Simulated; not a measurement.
Values for one crystal, relaxed and computed with DFT-LDA with PAW potentials; other levels are named.

| Item | Value |
|---|---|
| Volume per atom | 6.92 Å³ |
| Electronic character | metallic (no gap) |
| Bulk modulus (Birch–Murnaghan fit) | 120 GPa |
| Highest zone-centre frequency | 618 cm^-1 |
| Zone-centre stability | unstable, softest mode 711i cm⁻¹ |
| Density of states at the Fermi level | 0.27 states/eV per atom (mean over ±0.08 eV) |
| Pressure derivative B′ | 3.3 |

Q: Which of these materials gives this?
(A) Bi2HSe3, R3m (Pearson symbol hR6)
(B) Te2Pt, P-3m1 (Te on 2d, Pt on 1a)
(C) Be4H, P-3m1 (Be on 2d, Be on 2d, H on 1b)
(D) SiTe, P4/nmm (Si on 2c, Te on 2a)

A: C, Be4H, P-3m1 (Be on 2d, Be on 2d, H on 1b)

The start of the workflow was typed in or built on a structure type; neither database checked (COD, Materials Project) lists it. Whether it is the stable phase at ambient conditions was not checked. The cell was relaxed with LDA under the symmetry of its start. Its formation energy is positive at this level, so the cell may be metastable or incomplete. A crystal of weakly bound units computed without a dispersion correction: the cell and the soft elastic constants depend strongly on that. As this level gives no gap, phonon frequencies hold no LO–TO term and depend on the k-mesh and smearing (Fermi–Dirac, 0.1 eV here). On the denser mesh and wider smearing of the elastic run this cell carries a stress of 0.5 GPa.

Potentials: the earlier of the program's two PAW sets. The files were generated under PBE; for other functionals the program regenerates the frozen cores, and for LDA and PBEsol the local potential too.
